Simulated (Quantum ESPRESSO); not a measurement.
RbAsF6, space group R-3 (No. 148):

```xyz
8
Lattice="3.7175 2.1463 2.4759 -3.7175 2.1463 2.4759 0.0000 -4.2926 2.4759" Properties=species:S:1:pos:R:3 pbc="T T T"
Rb     0.0000     0.0000     3.7138
As     0.0000     0.0000     0.0000
F     -2.3383    -1.7054     3.9446
F      2.3383     1.7054     3.4831
F      2.6461    -1.1723     3.9446
F     -2.6461     1.1723     3.4831
F     -0.3078     2.8778     3.9446
F      0.3078    -2.8778     3.4831
```
The cell was made here from a computed Materials Project entry: F3 and its equivalents moved by 0.04 Å along (0.52, 0.82, 0.26), space group kept. The parent is RbAsF6 in R-3; whether this form has been observed was not checked. Stability against distortions was not tested.

```json
[
 {"site": "Rb", "Wyckoff letter": "b", "site symmetry": "-3"},
 {"site": "As", "Wyckoff letter": "a", "site symmetry": "-3"},
 {"site": "F", "Wyckoff letter": "f", "site symmetry": "1"}
]
```

Cores are frozen. Against all-electron runs on small test molecules, this scheme's |Vzz| missed by −6 to +4 % (−29 % in KF) on F. Rb had no test against all-electron runs.

Problem. Where does symmetry force the field gradient to vanish or to be axial, and what does the PAW reconstruction of the field gradient on a scalar-relativistic PBE ground state (a modified build of Quantum ESPRESSO, JTH datasets) give?

Solution. 
```
site                                by symmetry  Vzz (a.u.)   η_Q
----  -----------------------------------------  ----------  ----
Rb    axial, η = 0 (an axis of order 3 or more)       0.188  0.00
As    axial, η = 0 (an axis of order 3 or more)  under 0.02     –
F                                     η is free       2.100  0.08
```
